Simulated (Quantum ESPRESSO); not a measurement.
# Si4AlGe2P: a curve over one atom's position

Computed values, not a measurement. The program is pw.x of Quantum ESPRESSO 7.5 (plane-wave density functional theory). The cell is made up: 8 atoms on a zincblende/diamond lattice, with randomly drawn elements, strain and displacements, not relaxed. PseudoDojo standard norm-conserving files (v0.5 for PBE, v0.4.1 for LDA and PBEsol) set the functional; there is no spin polarisation, spin-orbit coupling or dispersion term, and the masses in the input are unused placeholders.

Seven runs move atom 4 (Ge, counted in the order of the input) along z and keep all else fixed.

Input of the run at +0.0007:

```
&control calculation='scf', pseudo_dir='./dojo.nc.sr.pbe.v0_5.standard.upf', outdir='./o', disk_io='low', tprnfor=.true., tstress=.true. /
&system ibrav=0, nat=8, ntyp=4, nbnd=36, ecutwfc=77.98206166, nosym=.true., tot_charge=0,
 occupations='smearing', smearing='fd', degauss=0.0073498644
/
&electrons conv_thr=7.350e-09, electron_maxstep=60, /
ATOMIC_SPECIES
Al 1.0 Al.upf
Ge 1.0 Ge.upf
P 1.0 P.upf
Si 1.0 Si.upf
CELL_PARAMETERS angstrom
5.8653 -0.0469 0.0292
-0.0469 5.8691 0.0012
0.0292 0.0012 5.7071
ATOMIC_POSITIONS angstrom
Si -0.0119 -0.0133 0.0221
Al -0.0227 2.9205 2.8799
Si 2.9946 -0.0016 2.8432
Ge 2.9275 2.8959 0.0302
Si 1.4399 1.4218 1.3898
Ge 1.4451 4.4044 4.3412
P 4.4254 1.4509 4.3139
Si 4.3123 4.4035 1.4687
K_POINTS automatic
6 6 6 1 1 1
```

```
shift of atom 4 along z (Å)  free energy less that of the input shown (eV)  Fx on atom 4 (eV/Å)  Fy on atom 4 (eV/Å)  Fz on atom 4 (eV/Å)  pressure (GPa)  iterations
                    -0.0961                                         0.0608               -0.218               -0.015                1.040           -7.11          10
                    +0.0007                                         0.0000               -0.273                0.048                0.213           -7.16          10
                    +0.0346                                        -0.0023               -0.292                0.068               -0.077           -7.15          10
                    +0.0650                                         0.0039               -0.309                0.085               -0.335           -7.13          10
                    +0.0800                                         0.0099               -0.318                0.093               -0.461           -7.12          10
                    +0.0919                                         0.0160               -0.324                0.099               -0.561           -7.11          10
```

Question: one run is left out of the table, at -0.0387. Estimate its Fz on atom 4 (eV/Å).

Answer: 0.551. The whole row:

```
shift of atom 4 along z (Å)  free energy less that of the input shown (eV)  Fx on atom 4 (eV/Å)  Fy on atom 4 (eV/Å)  Fz on atom 4 (eV/Å)  pressure (GPa)  iterations
                    -0.0387                                         0.0151               -0.250                0.023                0.551           -7.15          10
```

A cubic fit gives dFz/dz = -8.57 eV/Å² at zero shift. Across the table the free energy follows the integral of the force to within 0.1 meV. A rerun of one of the cells at 1347 eV and a 8 x 8 x 8 mesh moved values by no more than 0.003 eV in energy, 0.02 GPa in stress and 0.006 eV/Å in force.